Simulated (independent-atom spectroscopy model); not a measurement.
Calculated thin-foil intensities (RBEB ionisation, xraylib yields and rates) for an ideal detector. Only a fixed set of main lines is modelled (Kα, Kβ; from Sc Lℓ, Lη, Lα, Lβ1-4,6,15, Lγ1-3; from Gd Mα and Mβ, which are rough), and Siegbahn partners within 80 eV are merged at their weighted mean. Lines under 0.5 % are left out. Conditions: 120 keV beam, spectrum up to 20 keV.

Q: Every element of the compound shows at least one peak. Which elements are present, and in what ratio?

```
energy (keV)  relative intensity
       0.446                10.1
       0.454                 3.4
       0.511                40.3
       0.518                14.1
       0.556                 8.9
       0.568                 2.6
       0.590                 3.5
       0.637                66.9
       0.648                20.7
       0.720                 4.1
       1.120                 4.7
       1.155                 1.8
       1.282               100.0
       1.317                42.3
       1.384                 5.9
       4.950               100.0
       5.427                13.2
       5.895                97.9
       6.490                13.1
      10.532                72.8
      11.724                10.6
```

In this model the signal per atom, relative to the largest, is 1.00 for the peak at 4.950, 0.979 for the peak at 5.895, 1.00 for the peak at 1.282.

A: MnVAs. Assignments: 0.446 V Lℓ, 0.454 V Lη, 0.511 V Lα1,2, 0.518 V Lβ1, 0.556 Mn Lℓ, 0.568 Mn Lη, 0.590 V Lβ3,4, 0.637 Mn Lα1,2, 0.648 Mn Lβ1, 0.720 Mn Lβ3,4, 1.120 As Lℓ, 1.155 As Lη, 1.282 As Lα1,2, 1.317 As Lβ1, 1.384 As Lβ3,4, 4.950 V Kα1,2, 5.427 V Kβ1,3, 5.895 Mn Kα1,2, 6.490 Mn Kβ1,3, 10.532 As Kα1,2, 11.724 As Kβ1,3. Intensity over signal per atom gives V 100.0/1.00 ≈ 100, Mn 97.9/0.979 ≈ 100, As 100.0/1.00 ≈ 100, in the ratio 1 : 1 : 1.
